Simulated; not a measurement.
## A table of calculated ¹⁷O parameters

All values are calculated (DFT, PBE, plane waves and PAW, scalar-relativistic, 420 eV cutoff), not measured. Q = -25.58 mb (Pyykkö 2018), I = 5/2. The cells come from the COD and the Materials Project (computed, not necessarily observed phases), with the atoms as given or relaxed (PBE, cell held). Calculated pressures reach 3 GPa in size and forces 0.3 eV/Å in them. Spin–orbit coupling is left out, which moves gradients at and beside heavy atoms (Au, Ba, Ta, Tl) by some per cent and at some sites by far more. At most two sites a crystal are listed; metals, magnetic cells and gradients under 0.03 × 10²¹ V/m² (0.12 where the gap is under 1 eV) that symmetry doesn't force to zero are left out, and those under about 0.1 are uncertain even in sign.

```
       crystal  space group                                                                 first shell of O  C_Q (MHz)     η
Ba3TaGa3Si2O14         P321                                              1 Si at 1.60 Å; also 3 Ba at 2.76 Å      -2.57  0.00
       CaScBO4         Pnma                          1 B at 1.38 Å; also 3 Ca at 2.31–2.68 Å, 1 Sc at 2.89 Å      -3.14  0.87
    TiTl2I6O18          R-3                                1 I at 1.84 Å; also 1 I at 2.67 Å, 1 Tl at 2.94 Å      -8.40  0.13
       BaCl2O8         Fddd                                              1 Cl at 1.44 Å; also 1 Ba at 2.91 Å      -11.8  0.06
       BaCl2O8         Fddd                                         1 Cl at 1.48 Å; also 2 Ba at 2.89–2.91 Å      -12.3  0.10
       CaScBO4         Pnma                               1 B at 1.39 Å, 1 Sc at 2.16 Å; also 2 Ca at 2.42 Å      -3.24  0.89
Ba3TaGa3Si2O14         P321  1 Ga at 1.84 Å, 1 Ta at 1.99 Å, angle 124°; also 1 Ba at 2.66 Å, 1 Ga at 3.02 Å      -4.24  0.04
    TiTl2I6O18          R-3                   1 I at 1.89 Å, 1 Ti at 1.96 Å, angle 137°; also 1 Tl at 2.99 Å      -7.68  0.10
MgAu4Se4Cl4O12           P1                  1 Se at 1.69 Å, 1 Mg at 2.03 Å, angle 133°; also 1 Mg at 2.73 Å      -8.30  0.06
MgAu4Se4Cl4O12           P1                                       1 Se at 1.75 Å, 1 Au at 2.05 Å, angle 120°      -8.67  0.90
      Cd5B3O9F           Cm                                               1 B at 1.38 Å, 3 Cd at 2.28–2.32 Å       2.86  0.69
      Cd5B3O9F           Cm                                               1 B at 1.38 Å, 3 Cd at 2.24–2.49 Å       4.49  0.37
```

By the number of first neighbours, |C_Q| spans 2.6 to 12 MHz with 1, 3.2 to 8.7 MHz with 2, 2.9 to 4.5 MHz with 4.

Where η is near 1 the sign of C_Q means little.

In MgAu4Se4Cl4O12 small gradients can still move by 0.1 × 10²¹ V/m² or more with the k-mesh.

Timing: 6 timed runs behind this (inputs of 18 to 28 atoms) took 2.1 to 9.9 min of wall time each (median 3.1 min), on 2 threads of Intel Xeon at 2.5 GHz (Skylake/Cascade Lake). Launch command: `dft run input.yaml --threads 2 --pin off --max-ram 5120MiB --backend cpu --events-out ev --progress --plain --runs-dir out`. The hosts were shared, so the times are rough. The program was a development build.
